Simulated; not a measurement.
An input:

Input:
```yaml
crystal:
  lattice:
    - [2.2376604951, 1.2919138892, 4.5791094044]
    - [-2.2376604951, 1.2919138892, 4.5791094044]
    - [0.0, -2.5838277784, 4.5791094044]
  atoms:
    - { symbol: Al, position: [0.5, 0.5, 0.5] }
    - { symbol: Al, position: [0.0, 0.0, 0.0] }
    - { symbol: B, position: [0.75, 0.75, 0.75] }
    - { symbol: B, position: [0.25, 0.25, 0.25] }
    - { symbol: O, position: [0.75, 0.4412637848, 0.0587362152] }
    - { symbol: O, position: [0.25, 0.5587362152, 0.9412637848] }
    - { symbol: O, position: [0.0587362152, 0.75, 0.4412637848] }
    - { symbol: O, position: [0.9412637848, 0.25, 0.5587362152] }
    - { symbol: O, position: [0.4412637848, 0.0587362152, 0.75] }
    - { symbol: O, position: [0.5587362152, 0.9412637848, 0.25] }
kpoints:
  mp_grid: { grid: [8, 8, 8] }
  band_path:
    path:
      - [[0.0, 0.0, 0.0], [0.5, 0.5, 0.5], [0.7802676409, 0.2197323591, 0.5]]  # Γ-T-H_2
      - [[0.5, -0.2197323591, 0.2197323591], [0.5, 0.0, 0.0], [0.0, 0.0, 0.0], [0.3598661796, -0.3598661796, 0.0]]  # H_0-L-Γ-S_0
      - [[0.6401338204, 0.0, 0.3598661796], [0.5, 0.0, 0.5], [0.0, 0.0, 0.0]]  # S_2-F-Γ
      - [VBM, CBM]
    npoints: 16
basis: { xc_grid: 2 }
hamiltonian:
  xc: pbesol
  pseudopotentials: { kind: paw }
scf:
  n_extra_bands: 20
  convergence: { dr2_threshold: 0.0000000001 }
  occupations: { method: fixed }
checkpoint: { write: static.run }
output:
  forces: true
  stress: true
  eigenvalues: true
  cutoff_correction: 700 eV
  dos:
    e_range: [-15.0, 12.0]
    de: 0.05
    nscf_kmesh: { grid: [11, 11, 11] }
    projected: { site_lists: { cell: [Al, B, O] } }
```

How many symmetry operations and irreducible k-points will the run report?

12 operations, 65 of 512 k-points.

With a cutoff of 420 eV, how many plane waves at Γ?

1563.

It took about 60 core-seconds (a rough figure) on shared server cores.

Space group R-3c. The first step of the workflow began from a Materials Project structure, measured or hypothetical; the Crystallography Open Database files this formula in space group No. 167, but the cells were not matched. Whether it is the stable phase at ambient conditions was not checked. The cell was relaxed with PBEsol under the symmetry of its start; phonons on a q-mesh show no instability.

Potentials: the later of the program's two PAW sets.

The program is a plane-wave DFT code.
